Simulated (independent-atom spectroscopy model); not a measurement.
# X-ray reflectivity of CaF₂ / Si

Simulated: specular X-ray reflectivity by Parratt recursion with Névot-Croce roughness and Henke factors; no beam divergence or background; θ is the grazing angle of incidence, not 2θ. Photon energy 10000 eV; layers from the top.

```tsv
layer	density (g/cm³)	thickness (nm)	roughness of its top (nm)
CaF₂	3.12	3.66	0.28
Si	2.33	substrate	0.43
```

(θ (°), log₁₀ R): (0.100, -0.01), (0.150, -0.03), (0.200, -0.74), (0.250, -1.29), (0.300, -1.63), (0.350, -1.90), (0.400, -2.12), (0.450, -2.32), (0.500, -2.52), (0.550, -2.70), (0.600, -2.89), (0.650, -3.07), (0.700, -3.26), (0.750, -3.45), (0.800, -3.64), (0.850, -3.82), (0.900, -3.99), (0.950, -4.13), (1.000, -4.24), (1.050, -4.32), (1.100, -4.37), (1.150, -4.41), (1.200, -4.44), (1.250, -4.47), (1.300, -4.51), (1.350, -4.56), (1.400, -4.62), (1.450, -4.68), (1.500, -4.76), (1.550, -4.85), (1.600, -4.95), (1.650, -5.05), (1.700, -5.16), (1.750, -5.27), (1.800, -5.37), (1.850, -5.47), (1.900, -5.56), (1.950, -5.63), (2.000, -5.69), (2.050, -5.73), (2.100, -5.77), (2.150, -5.80), (2.200, -5.83), (2.250, -5.87), (2.300, -5.91), (2.350, -5.96), (2.400, -6.01), (2.450, -6.08), (2.500, -6.15), (2.550, -6.22), (2.600, -6.30), (2.650, -6.38), (2.700, -6.46), (2.750, -6.54), (2.800, -6.62), (2.850, -6.69), (2.900, -6.75), (2.950, -6.81), (3.000, -6.86), (3.050, -6.91)

The reflectivity stays below one half from 0.2° on. Away from its ends the grid shows no minima deeper than 0.02 in log₁₀ R, and log₁₀ R is -6.9 at 3.05°.
